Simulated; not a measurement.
The relaxed structure here is a generated cell of BW2: the first start was made by placing the elements on the sites of a structure type, and the end was not matched to a known phase here, so it may be hypothetical.

A relaxed structure of BW₂. Space group P2₁/c (No. 14). Calculation: PBE (plane waves to 420 eV, PAW, scalar-relativistic).

Space group P2₁/c (No. 14); a = 5.7791 Å, b = 4.4410 Å, c = 8.3794 Å, α = γ = 90.00°, β = 132.99°

```
atom  site  symmetry       x       y       z
----  ----  --------  ------  ------  ------
B       4e         1  0.0925  0.6068  0.1214
W       4e         1  0.4515  0.3606  0.1260
W       4e         1  0.0441  0.6197  0.3688
```

- Volume per atom = 13.11 Å³
- Band gap = zero (metallic)
- Density of states at the Fermi level = about 0.56 states/eV/atom (0.05 eV Fermi–Dirac broadening, 11×11×8 k-mesh)
- Shortest distances = B–B 1.79 Å; B–W 2.26 Å; W–W 2.77 Å
- k-mesh = 11×11×8

Band energies at high-symmetry points (eV from the Fermi level; labels of this space group; no spin-orbit coupling), from −5 eV up to 2.5 eV:

```csv
point,energies
Γ,-4.86 -4.83 -4.80 -4.60 -4.26 -3.67 -3.56 -3.37 -3.13 -2.91 -2.43 -2.15 -1.94 -1.79 -1.73 -1.60 -1.49 -1.30 -0.93 -0.85 -0.74 -0.12 0.44 0.44 0.65 0.67 1.03 2.05 2.26 2.41
Z,-4.67 -4.67 -4.11 -4.11 -3.41 -3.41 -3.07 -3.07 -2.52 -2.52 -2.03 -2.03 -1.79 -1.79 -1.27 -1.27 -1.13 -1.13 -0.71 -0.71 -0.29 -0.29 0.63 0.63 1.23 1.23 1.52 1.52 1.73 1.73 1.89 1.89
D,-4.57 -4.57 -3.95 -3.95 -3.49 -3.49 -3.00 -3.00 -2.84 -2.84 -2.38 -2.38 -2.22 -2.22 -1.99 -1.99 -1.20 -1.20 -0.98 -0.98 0.12 0.12 0.12 0.12 0.75 0.75 1.19 1.19 2.33 2.33 2.33 2.33
B,-4.21 -4.21 -3.91 -3.91 -3.61 -3.61 -3.56 -3.56 -2.93 -2.93 -2.44 -2.44 -2.30 -2.30 -1.76 -1.76 -1.10 -1.10 -0.75 -0.75 -0.41 -0.41 -0.27 -0.27 1.74 1.74 2.28 2.28 2.39 2.39
A,-4.29 -4.29 -3.87 -3.87 -3.77 -3.77 -3.66 -3.66 -2.90 -2.90 -2.43 -2.43 -2.08 -2.08 -1.46 -1.46 -1.05 -1.05 -0.34 -0.34 -0.15 -0.15 0.64 0.64 1.67 1.67 2.00 2.00
E,-4.46 -4.46 -4.32 -4.32 -4.08 -4.08 -2.73 -2.73 -2.72 -2.72 -2.41 -2.41 -1.98 -1.98 -1.59 -1.59 -0.95 -0.95 -0.46 -0.46 -0.21 -0.21 -0.07 -0.07 1.45 1.45 1.81 1.81 2.43 2.43
C2,-4.47 -4.47 -3.61 -3.61 -3.36 -3.36 -3.19 -3.19 -2.98 -2.98 -2.37 -2.37 -2.16 -2.16 -1.80 -1.80 -1.39 -1.39 -0.88 -0.88 -0.40 -0.40 0.13 0.13 0.96 0.96 1.60 1.60 2.14 2.14
Y2,-4.85 -4.50 -4.14 -4.03 -3.83 -3.75 -3.67 -3.14 -3.07 -2.88 -2.61 -2.54 -2.54 -2.42 -2.34 -1.83 -1.79 -1.51 -1.13 -1.13 -0.87 -0.87 -0.43 0.34 0.65 2.02 2.12 2.28
```

No spin polarisation in the result.

It was reached from a disturbed copy of a P6₃/mmc (No. 194) cell, against which it lies -1.55 eV/atom.
